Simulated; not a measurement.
Relaxed VN (rock salt):

```xyz
2
Lattice="0.0000 2.0585 2.0585 2.0585 0.0000 2.0585 2.0585 2.0585 0.0000" Properties=species:S:1:pos:R:3 pbc="T T T"
N      0.0000     0.0000     0.0000
V      2.0585     2.0585     2.0585
```

Scan: atom 2 (V, nearest neighbour N at 2.058 Å; its periodic images, 2.9 Å or more away, move with it) is displaced along Cartesian [110], direction (0.707, 0.707, 0.000) in Cartesian axes, by s. The other atoms stay.

Level of theory: PBE (plane waves to 420 eV, PAW, scalar-relativistic). k mesh 16×16×16 (Γ-centred), Fermi-Dirac smearing 0.05 eV. E stands for the smeared free energy. Stress and pressure are positive under compression. With partly filled bands, energies and forces of such displacements shift with the k mesh and the smearing. F∥ is the force on the atom along that direction. The PAW data are the program's earlier set. VN is run without spin polarisation. VN was relaxed with its symmetry unable to fall. The zero of ΔE is the undisplaced structure.

```
s (Å)   ΔE (meV/cell)  P (GPa)  F∥ (eV/Å)
------  -------------  -------  ---------
-0.410            653     27.5      3.623
-0.328            392     17.8      2.733
-0.246            203     10.0      1.868
-0.164             80      4.4      1.111
-0.082             18      1.1      0.452
0.000               0      0.0      0.000
0.082              18      1.1     -0.452
0.164              80      4.4     -1.111
0.246             203     10.0     -1.868
0.328             392     17.8     -2.733
0.410             653     27.5     -3.623
```

What the scan shows:

| Property | Value |
|---|---|
| Energy at s = 0.410 Å | 653 meV/cell |
| Force along the line at s = -0.410 Å | 3.62 eV/Å |
| Symmetry of the curve | even: the same for both signs |
| Shape of the curve | a single well with its minimum at or next to zero displacement |
| Force constant k = d²E/ds² at s = 0 (finite differences) | 5.09 eV/Å² |
| Harmonic estimate at the end of the scan | ½ks² = 428 meV/cell against the computed 653 meV/cell, so the well is stiffer than harmonic there |
| Zone-centre optical wavenumber from k | 355 cm⁻¹ |

(For displaced atoms, the force is minus the slope of the energy, and its curvature is a force constant, which sets phonon frequencies.)
